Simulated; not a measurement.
LaAlO$_{3}$:
```xyz
10
Lattice="2.6791 1.5468 4.3560 -2.6791 1.5468 4.3560 0.0000 -3.0936 4.3560" Properties=species:S:1:pos:R:3 pbc="T T T"
La     0.0000     0.0000     3.2670
La     0.0000     0.0000     9.8009
Al     0.0000     0.0000     0.0000
Al     0.0000     0.0000     6.5339
O      0.1841     1.5468     7.6229
O     -1.4316    -0.6140     7.6229
O      1.2475    -0.9328     7.6229
O     -0.1841    -1.5468     5.4449
O      1.4316     0.6140     5.4449
O     -1.2475     0.9328     5.4449
```

Relaxed with HSE06. Special points in fractions of this cell's reciprocal vectors: Γ (0.000, 0.000, 0.000); T (0.500, 0.500, 0.500); H2 (0.749, 0.251, 0.500); H0 (0.500, -0.251, 0.251); L (0.500, 0.000, 0.000); S0 (0.375, -0.375, 0.000); S2 (0.625, 0.000, 0.375); F (0.500, 0.000, 0.500).

Problem. List the band energies nearest the valence-band maximum at these points for DFT-HSE06 with PAW potentials.

Solution. In eV from the valence-band maximum; about four levels below and three above (degenerate sets whole), none deeper than 8.9 eV; points with the same levels are listed once.

| k | below | above |
|---|---|---|
| Γ | -0.21 -0.21 -0.11 -0.11 -0.04 | 5.46 5.46 7.18 |
| T | -0.55 -0.55 -0.55 -0.55 | 7.17 7.17 7.17 7.17 |
| H2 | -1.06 -1.06 -0.55 -0.55 | 7.52 7.52 7.64 7.64 |
| L | -0.57 -0.57 -0.26 -0.26 | 7.08 7.08 7.16 7.16 |
| S0 | -1.25 -1.00 -0.96 -0.14 | 7.39 7.52 7.62 |
| F | -1.30 -1.00 -0.98 0.00 | 7.57 7.57 7.57 |

Space group R-3c. The cell was relaxed with HSE06 under the symmetry of its start. The hybrid was solved on a coarse mesh, the path and, where they were found, the r²SCAN edge points; its band edges are the extreme levels among these. Spin–orbit coupling is left out wherever it is not named.

Potentials: the later of the program's two PAW sets.
